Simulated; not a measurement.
Crystals of one structure type (zinc blende) and one family of elements, relaxed and computed with an electronic-structure code at the LDA level (PAW).

```csv
crystal,V (Å³/atom),B₀ by P(V) fit (GPa)
AlN,10.23,210
GaN,11.06,202
BiB,19.80,87.0
AlP,20.05,?
```

Fit a straight line to ln B₀ against ln V and predict the withheld value.

Least squares on the 3 shown rows: ln B₀ = -1.38 × ln V + (8.589), with a scatter of 3 %. For AlP this gives 85.8. The run itself gave 89.9, slightly above the line. Two parameters fitted to three points leave too little scatter to judge by, so this difference doesn't show that AlP departs from the trend.

Constructed cells (a structure type filled with these elements, in neither database checked): BiB, zinc blende. All cells were relaxed under the symmetry of their starts (and spin orders); stability against distortions was not tested throughout. Scalar-relativistic: spin–orbit coupling is off unless named, which matters more the heavier the elements.

Potentials: the later of the program's two PAW sets.
